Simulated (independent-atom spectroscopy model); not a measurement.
# Core-loss edges of Li₄MgH₃N₃

Material: Li₄MgH₃N₃, density 1.7 g/cm³ (from a DFT-relaxed cell). Calculated core-loss signals from Born partial cross sections, each subshell integrated from its own tabulated edge; fine structure, white lines and giant resonances are missing. Listed are K, p, d and f edges from 35 to 3200 eV; where a pair is split by more than 0.35 of the window only the lower edge is given, and overlap of windows is ignored.

Conditions: 200 keV beam, collection semi-angle 10 mrad, window 100 eV.

```
edge (eV)  assignment  relative intensity  cross section (b)
       49     Mg L2,3                69.4             182000
       55        Li K               100.0              65500
      402         N K                 2.8               2440
     1303        Mg K               0.056                148
```

Task: How do the shares of the listed intensity compare with the atomic fractions?

Result: Li: 58.1 % of the intensity, 36.4 % of the atoms; Mg: 40.3 % of the intensity, 9.1 % of the atoms; N: 1.6 % of the intensity, 27.3 % of the atoms. Partial cross sections fall steeply with edge energy. No peak is listed for H (not excited, outside the range or under the cut).
